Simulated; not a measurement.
NaTl-type CmPd

Level of theory: DFT, PBEsol, scalar-relativistic, collinear spin; plane waves to 420 eV with PAW datasets, Γ-centred 8×8×8 mesh, 0.05 eV Gaussian smearing; PAW files: the program's generated set soft_2.

```cif
data_structure
_symmetry_space_group_name_H-M 'P 1'
_symmetry_Int_Tables_number 1
_cell_length_a 4.9246
_cell_length_b 4.9246
_cell_length_c 4.9246
_cell_angle_alpha 60.000
_cell_angle_beta 60.000
_cell_angle_gamma 60.000
_cell_volume 84.45
loop_
_atom_site_label
_atom_site_type_symbol
_atom_site_fract_x
_atom_site_fract_y
_atom_site_fract_z
_atom_site_occupancy
Cm1 Cm 0.75000 0.75000 0.75000 1
Cm2 Cm 0.50000 0.50000 0.50000 1
Pd1 Pd 0.00000 0.00000 0.00000 1
Pd2 Pd 0.25000 0.25000 0.25000 1
```

The structure was built from a prototype; whether the compound forms in it isn't claimed.

Magnetic state: ferromagnetic, site spin moments Cm 6.61 μB.

At this volume the pressure is -7.9 GPa, so the search was stopped short, and this level's equilibrium lies at a smaller volume.

Path: Γ–X–U | K–Γ–L–W–X, with Γ = (0.000, 0.000, 0.000), X = (0.500, 0.000, 0.500), U = (0.625, 0.250, 0.625), K = (0.375, 0.375, 0.750), L = (0.500, 0.500, 0.500), W = (0.500, 0.250, 0.750) in reciprocal vectors of the calculation's cell.

Q: Is it a metal or an insulator, and if it has a gap, where are the band edges on this path?

A: A metal: bands cross the Fermi level.

Bands as a text map, energy in eV from the Fermi level (dashes), each leg drawn with the same width, + spin up, o spin down, # both:
```
  4.86 |       ooooo    + o           ++++++  +  +   ooo
  4.57 |     +     +ooooo          o +   ++ o     +     
  4.29 |o     ooo +     o#ooooooo o       ++++     +  oo
  4.00 | o   o# o#oooooo    ooo oo  +        ooooooo#o  
  3.71 |  ooo   +    o  o +      o         +o        ++ 
  3.43 |++oooo ++++##++++o  +#++++##       oooo        +
  3.14 | #oooo++++#+     ##+o#   o  o oooooo+ ooooo  +++
  2.86 |oo+oo#+  #++++###+### ooo+o  ooooo  o#     ##o  
  2.57 |  +##+oooo oo#+++    +     oo       +++++++   oo
  2.29 | +#+ #oooooo#    +  o+   +++       +++        oo
  2.00 |## ++    oo+ ooo#++ +o###o# +  +++++#o#+++ ooo  
  1.71 |ooo +o+   +o##++ o###oooooooo#+ o##o #oooo#++   
  1.43 |ooo#o#o#####ooooooooooooooo##o###oooooooooooo###
  1.14 |o oooo###ooooooooooo#o oo ooooo  ooooooooooooo##
  0.86 |  #oooooo##oooooooooo#    oooooooooooooooooo##oo
  0.57 |##oo  ooooo##oooooo#o######oooooooooooooooo#oooo
  0.29 |o#oooo      ++      ##ooo###o        ++++++     
  0.00 |--o---ooooooo###---#o-----o++#####o+#o#ooooooooo
 -0.29 |  +o          ### #o+      o+    +#o #          
 -0.57 |   +o           +##+        o      ##           
 -0.86 |    +#+          #+                             
 -1.14 |      o##########+           #      o      +####
 -1.43 | o#####++++######+++##o       o  o##########++++
 -1.71 |####++ ooooo##oo#o########### +##+#########ooooo
 -2.00 |  o####+++++++++++###+    +++######+++++++++++++
 -2.29 |##+++#++++++++++#########################+++++++
 -2.57 |++#+++##############+++++++++#+++######++#######
 -2.86 |####+#########++++##########++##################
        Γ      X      UK       Γ       L       W       X
```

Without a U the 5f levels of Cm lie too near the Fermi level, so their share of the states there, and what hangs on it, is overstated. These numbers lack spin–orbit coupling. The run wasn't fully tested for a lower electronic state. The program found that the saved state from which it went on wasn't the lowest. Site moments are of spin, integrated over atomic spheres. No antiparallel order was tried.

The run behind this (4 atoms in its input, 2 SCF iterations) needed 18 s (wall time) on 4 threads (processor not recorded). The program was a development build.
